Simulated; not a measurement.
**CuAu-type RaRh**

The computed numbers are results of PBE, scalar-relativistic (no spin polarisation) in a plane-wave PAW code at 600 eV, 8×8×10 k-mesh, Gaussian smearing of 0.05 eV; PAW files: the program's generated set soft_2.

```xyz
2
Lattice="4.0096 0.0000 0.0000 0.0000 4.0096 0.0000 0.0000 0.0000 3.9579" Properties=species:S:1:pos:R:3 pbc="T T T"
Ra    0.0000    0.0000    0.0000
Rh    2.0048    2.0048    1.9790
```

This is a trial structure made by placing the elements on a prototype's sites, so it needn't be the stable form.

At this volume the pressure is -3.4 GPa, so the search was stopped short, and this level's equilibrium lies at a smaller volume.

* Space group: P4/mmm (No. 123)
* Volume: 31.82 Å³/atom

Problem. What does PBE give for the Bader charges?

Solution. Ra 1.05; Rh -1.05 e.

Problem. Fill in the band gap (PBE).

Solution. zero (metallic).

The calculation's cell holds 37 valence electrons, an odd number. Without magnetic order each band takes two, so one stays part-filled and the crystal must be a metal. (Only strong correlation, outside this picture, could make a Mott insulator of it.)

For elements this heavy, spin–orbit coupling would shift levels and gaps; it isn't included here.

The PBE single point behind this (2 atoms in its input) took 67 s of wall time on 2 threads (processor not recorded). The program was a development build.
